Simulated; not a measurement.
BeO:
```yaml
crystal:
  lattice:
    - [2.69278, 0.00000, 0.00000]
    - [-1.34639, 2.33202, 0.00000]
    - [0.00000, 0.00000, 4.37264]
  atoms:
    - { symbol: Be, position: [0.33333, 0.66667, 0.99990] }
    - { symbol: Be, position: [0.66667, 0.33333, 0.49990] }
    - { symbol: O, position: [0.33333, 0.66667, 0.37760] }
    - { symbol: O, position: [0.66667, 0.33333, 0.87760] }
```

Relaxed with PBEsol. Special points in fractions of this cell's reciprocal vectors: Γ (0.000, 0.000, 0.000); M (0.500, 0.000, 0.000); K (0.333, 0.333, 0.000); A (0.000, 0.000, 0.500); L (0.500, 0.000, 0.500); H (0.333, 0.333, 0.500).

Task: List the band energies nearest the valence-band maximum at these points for the unnamed program at the PBEsol level (PAW).

Result: In eV from the valence-band maximum; about four levels below and three above (degenerate sets whole), none deeper than 8.9 eV; points with the same levels are listed once.

```
k                          below                    above
-  -----------------------------  -----------------------
Γ   -1.02 -1.02 -0.04 -0.04 0.00   7.51 11.54 14.22 14.22
M        -3.44 -2.70 -2.01 -0.94         9.62 10.06 13.32
K  -3.72 -3.72 -2.95 -2.44 -2.44   8.90 12.70 14.38 14.38
A        -0.54 -0.54 -0.54 -0.54    9.77 9.77 14.51 14.51
L        -1.90 -1.90 -1.75 -1.75    8.87 8.87 14.47 14.47
H        -4.46 -4.46 -1.30 -1.30  11.47 11.47 11.97 11.97
```

Space group P6_3mc (wurtzite). Symmetry was held in the PBEsol relaxation; phonons on a q-mesh show no instability.

Potentials: the earlier of the program's two PAW sets. The files were generated under PBE; for other functionals the program regenerates the frozen cores, and for LDA and PBEsol the local potential too.
